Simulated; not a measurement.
**NMR crystallography of InAs with an As vacancy: given against relaxed positions**

Start: a supercell of InAs (zinc blende type, F-43m) built from an entry of the Crystallography Open Database (COD) (the entry's cell lengths or inner coordinates differ somewhat from later room-temperature determinations), with all atoms left at the host's positions.

Space group F-43m (No. 216); a = 18.1080 Å.

```csv
site,Wyckoff,site symmetry,x,y,z
In1,16e,.3m,0.4167,0.0833,0.4167
In3,24g,2.mm,0.7500,0.0833,0.7500
In5,48h,..m,0.7500,0.9167,0.5833
In14,4d,-43m,0.7500,0.7500,0.7500
In18,16e,.3m,0.0833,0.5833,0.9167
As28,48h,..m,0.6667,0.0000,0.6667
As31,16e,.3m,0.8333,0.8333,0.6667
As35,16e,.3m,0.1667,0.6667,0.8333
As41,24f,2.mm,0.0000,0.6667,0.0000
```

One atom of each set is listed; the run and its k-mesh use a cell of 53 atoms with edges of 12.80, 12.80, 12.80 Å.

Level of theory: DFT, PBE, plane waves and PAW, scalar-relativistic, 420 eV cutoff, Γ-centred 2×2×2 k-points, Fermi–Dirac smearing 0.01 eV, cell charge +3.

The largest force at the start is 0.29 eV/Å. Relaxing the ions at fixed cell moves them by 0.460 Å at most (atom 2, In) and 0.136 Å rms.

| site | moved (Å) | first shell before | first shell after | V_zz before (10²¹ V/m²) | η before |
| --- | --- | --- | --- | --- | --- |
| In1 | 0.460 | 3 As at 2.61 Å | 3 As at 2.57 Å | 23.7 | 0.00 |
| In3 | 0.006 | 4 As at 2.61 Å | 4 As at 2.61–2.64 Å | -1.92 | 0.92 |
| In5 | 0.064 | 4 As at 2.61 Å | 4 As at 2.58–2.61 Å | -0.33 | 0.30 |
| In18 | 0.014 | 4 As at 2.61 Å | 4 As at 2.60 Å | 0.015 | 0.00 |
| As28 | 0.077 | 4 In at 2.61 Å | 4 In at 2.57–2.64 Å | 6.11 | 0.03 |
| As31 | 0.015 | 4 In at 2.61 Å | 4 In at 2.60 Å | 0.038 | 0.00 |
| As35 | 0.005 | 4 In at 2.61 Å | 4 In at 2.60–2.61 Å | -0.20 | 0.00 |
| As41 | 0.033 | 4 In at 2.61 Å | 4 In at 2.58–2.60 Å | -0.21 | 0.32 |

(1) What are V_zz and η after the relaxation?

Answers

(1) 

```tsv
site	V_zz after	η after	change of V_zz
In1	37.0	0.00	+13.23
In3	2.70	0.34	–
In5	-3.31	0.75	-2.98
In18	-0.61	0.00	-0.63
As28	4.77	0.74	-1.34
As31	-0.39	0.00	-0.43
As35	-0.49	0.00	-0.29
As41	1.17	0.33	–
```

The largest change of V_zz along a kept axis is on In1, from 23.7 to 37.0. Small gradients that grow severalfold: In5 (-0.33 to -3.31), As41 (-0.21 to 1.17). In per cent, |V_zz| changes by +56 on In, -22 on As (all sites that start above 2). Where |V_zz| stays above 0.1 and the axes keep their order, η moves most on In5, from 0.30 to 0.75. On As28 V_xx and V_yy change places (or their axes turn by over 50°), so the two values of η hide a larger change. V_zz changes sign on As31 (same axis). On In3, As41 the largest principal value lies along another axis in the second run, so the two V_zz can't be compared directly. Sites without a gradient aren't listed.

The run isn't spin-polarised, and a state with spin may lie lower. The defect repeats with the cell of 53 atoms, so it feels its images: sites between two images don't show the values beside a lone defect, and zeros or small values of η there can come from the images' arrangement. A uniform background compensates the cell's charge. The defect cell has no gap above 0.1 eV on its mesh, so the values can hang on the smearing and the k-mesh. Without spin–orbit coupling (the program notes it for In) the gradients can shift by some per cent, and by up to a factor of two as the program warns.
Before: The neighbours have not yet relaxed around the defect (largest force 0.29 eV/Å), so a real crystal will differ.
After: The relaxation keeps the symmetry of the vacancy's site, so distortions that break it, Jahn–Teller ones too, aren't explored. The cell keeps the host's lattice, and with the defect in it the PBE pressure is 5 GPa (in a charged cell this depends on the convention for the mean potential).

Of two timed runs behind this (inputs of 53 atoms), the shorter took 1.8 min of wall time and the longer 8.8 min, on 4 threads of Arm Neoverse V2. Launch command: `dft run input.yaml --threads 4 --pin off --max-ram 8192MiB --backend cpu --events-out ev --progress --plain --runs-dir out`. The machines were shared with other jobs. The program was a development build.
